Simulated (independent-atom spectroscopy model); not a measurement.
Calculated: specular X-ray reflectivity by Parratt recursion with Névot-Croce roughness and Henke factors; no beam divergence or background; θ is the grazing angle of incidence, not 2θ. Photon energy 6930.3 eV (λ = 1.7890 Å).

**Question.** A film of SrTiO₃ lies on SiO₂ (density 2.2 g/cm³, roughness 0.6 nm). What thickness, density and surface roughness give this curve?

```
θ (°)  log₁₀ R
  0.1    -0.02
 0.15    -0.03
  0.2    -0.04
 0.25    -0.06
  0.3    -0.12
 0.35    -0.35
  0.4    -1.29
 0.45    -1.47
  0.5    -1.43
 0.55    -1.93
  0.6    -2.74
 0.65    -2.30
  0.7    -2.25
 0.75    -2.61
  0.8    -3.48
 0.85    -3.20
  0.9    -2.91
 0.95    -3.06
    1    -3.66
 1.05    -4.39
  1.1    -3.66
 1.15    -3.54
  1.2    -3.81
 1.25    -4.71
  1.3    -4.78
 1.35    -4.17
  1.4    -4.15
 1.45    -4.55
  1.5    -6.00
 1.55    -5.14
  1.6    -4.70
 1.65    -4.76
  1.7    -5.26
 1.75    -6.88
  1.8    -5.52
 1.85    -5.23
  1.9    -5.37
 1.95    -5.92
    2    -6.63
 2.05    -5.95
```

**Answer.** The curve was made with thickness 20.9 nm, density 4.38 g/cm³ and roughness 0.91 nm. In a fit the fringe spacing fixes the thickness, the fringe contrast, and the critical angle where the film's is the higher one, the density, and the decay at high angle the roughness. Three successive clear minima on this grid, from 1.5° to 2°, give λ/(2Δsin θ) ≈ 21 nm without a refraction correction.
